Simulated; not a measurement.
Nb₂F₂N:
```
CELL_PARAMETERS angstrom
      2.91481     0.00000     0.00000
     -1.45740     2.52430     0.00000
      0.00000     0.00000    38.00000
ATOMIC_POSITIONS crystal
  F  0.33333 0.66667 0.42392
  Nb 0.66667 0.33333 0.46309
  N  0.00000 0.00000 0.50000
  Nb 0.33333 0.66667 0.53691
  F  0.66667 0.33333 0.57608
```
Free-standing layer in the xy plane with vacuum along z and no interaction between images.

Relaxed with PBE.

Problem. All from DFT-PBE with PAW potentials, unless another level is named. Give the dynamical stability at Γ.

Solution. no clearly imaginary mode.

Problem. And the highest zone-centre frequency?

Solution. 577 cm⁻¹.

Space group P-3m1 (M2XT2 MXene (fcc sites)-type). The layer was typed in or built on a layer type; whether it exists free-standing was not checked. Symmetry was held in the PBE relaxation. The workflow began spin-polarised and lost its moments. As this level gives no gap, phonon frequencies hold no LO–TO term and depend on the k-mesh and smearing (Fermi–Dirac, 0.1 eV here).

Potentials: the later of the program's two PAW sets.
